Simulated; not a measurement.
Given:

TaSi$_{2}$:
```
CELL_PARAMETERS angstrom
      4.80651     0.00000     0.00000
     -2.40325     4.16256     0.00000
      0.00000     0.00000     6.59483
ATOMIC_POSITIONS crystal
  Ta 0.00000 0.50000 0.33333
  Ta 0.50000 0.00000 0.00000
  Ta 0.50000 0.50000 0.66667
  Si 0.84124 0.68248 0.00000
  Si 0.15876 0.84124 0.66667
  Si 0.31752 0.15876 0.33333
  Si 0.15876 0.31752 0.00000
  Si 0.84124 0.15876 0.66667
  Si 0.68248 0.84124 0.33333
```

This is the PBE-relaxed structure.

Task: All from PBE (plane waves, PAW), unless another level is named. Estimate the electronic character.

Result: metallic (no gap).

Task: Predict the density of states at the Fermi level.

Result: 0.36 states/eV per atom (mean over ±0.08 eV).

Task: Predict the formation energy from the elements (no fitted shifts).

Result: -0.48 eV/atom.

Space group P6_422. The first step of the workflow began from a Materials Project structure, measured or hypothetical; the Crystallography Open Database files this formula in space group No. 181, but the cells were not matched. Its standing as an ambient phase is unchecked. The cell was relaxed with PBE under the symmetry of its start; its stability against distortions is not shown here. The run is not spin-polarised. The references are the lowest solids computed at this level, not always the standard phases. Scalar-relativistic: spin–orbit coupling is off unless named, which matters more the heavier the elements.

Potentials: the later of the program's two PAW sets.
